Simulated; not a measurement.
The relaxed structure here is a generated cell of Rh: the first start was made by placing the elements on the sites of a structure type, and the end was not matched to a known phase here, so it may be hypothetical. Known forms of Rh include space group No. 225.

One stationary structure of Rh. The numbers are results of r2SCAN (plane waves to 500 eV, PAW, scalar-relativistic), not measurements.

```
CELL_PARAMETERS angstrom
      2.70213     0.00000     0.00000
     -1.35107     2.34012     0.00000
      0.00000     0.00000     4.35490
ATOMIC_POSITIONS crystal
  Rh 0.66667 0.33333 0.25000
  Rh 0.33333 0.66667 0.75000
```

Find the space group and the Wyckoff positions (tolerance 0.01 Å).

Space group P6₃/mmc (No. 194); a = 2.7021 Å, b = 2.7021 Å, c = 4.3549 Å, α = 90.00°, β = 90.00°, γ = 120.00°

```tsv
atom	site	symmetry	x	y	z
Rh	2d	-6m2	0.6667	0.3333	0.2500
```

This is the hcp (Mg type).

Give the shortest distances between elements (the closest pairs, up to four, under 3.6 Å).

Rh–Rh 2.68 Å.

```yaml
volume_per_atom: 13.77 Å³
band_gap: no gap (metallic)
Density of states at the Fermi level: about 1.6 states/eV/atom (0.05 eV Fermi–Dirac broadening, 20×20×11 k-mesh)
```

The calculation was made without spin polarisation, so it does not test for magnetic moments.

The run could not lose the symmetry of its start, so the end can be a saddle point.

It was reached from a disturbed copy of a P6/mmm (No. 191) cell (AFLOW prototype A_hP1_191_a (A_f, as in Sn)), against which it lies -0.46 eV/atom.
